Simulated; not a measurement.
A slice through YN (rock salt). The slice is one period of a {100} plane (indices of the conventional cell) through atoms, with edges u (3.43 Å) and v (3.43 Å, at 90° to u); positions are given as fractions (u, v).

Computed with PBEsol (plane waves to 420 eV, PAW, scalar-relativistic). k mesh 12×12×12. These are valence fields of a PAW run, semicore shells included where kept as valence: close to a nucleus they are smooth pseudo fields. The relaxation of YN began in P3_121 and ended in this group. YN is run without spin polarisation. YN was relaxed with its symmetry unable to fall.

```
|99999987643210000000123467899999|
|99999987643210000000123467899999|
|99999886543211000001123456889999|
|99999876532211111111122356789999|
|99988765432222222222222345678899|
|88887654432222233322222344567888|
|77766544333333333333333334456677|
|66655443333344444444433333445566|
|44443333334455556555544333333444|
|33332223344556677766554433222333|
|22222223345667788877665433222222|
|11111223455678889888765543221111|
|00011223456788999998876543221100|
|00001223456789999999876543221000|
|00001233457889999999887543321000|
|00001233467899999999987643321000|
|00001233457889999999887543321000|
|00001223456789999999876543221000|
|00011223456788999998876543221100|
|11111223455678889888765543221111|
|22222223345667788877665433222222|
|33332223344556677766554433222333|
|44443333334455556555544333333444|
|66655443333344444444433333445566|
|77766544333333333333333334456677|
|88887654432222233322222344567888|
|99988765432222222222222345678899|
|99999876532211111111122356789999|
|99999886543211000001123456889999|
|99999987643210000000123467899999|
|99999987643210000000123467899999|
|99999987643210000000123467899999|
```
Scale: ten equal steps from -0.97 (start of '0') to 0.57 (end of '9'), in the order '0123456789'. Values: log₁₀ of the valence density in e/Å³. The map has 32 points along u (one character each, u = 0 at the left) and 32 along v (v = 0 in the bottom row). The scale is logarithmic, as a density can span decades between atoms and voids.

**Question.** Where are the atoms on this slice, and which are they?

**Answer.** Y at (0.00, 0.00); N at (0.50, 0.50).
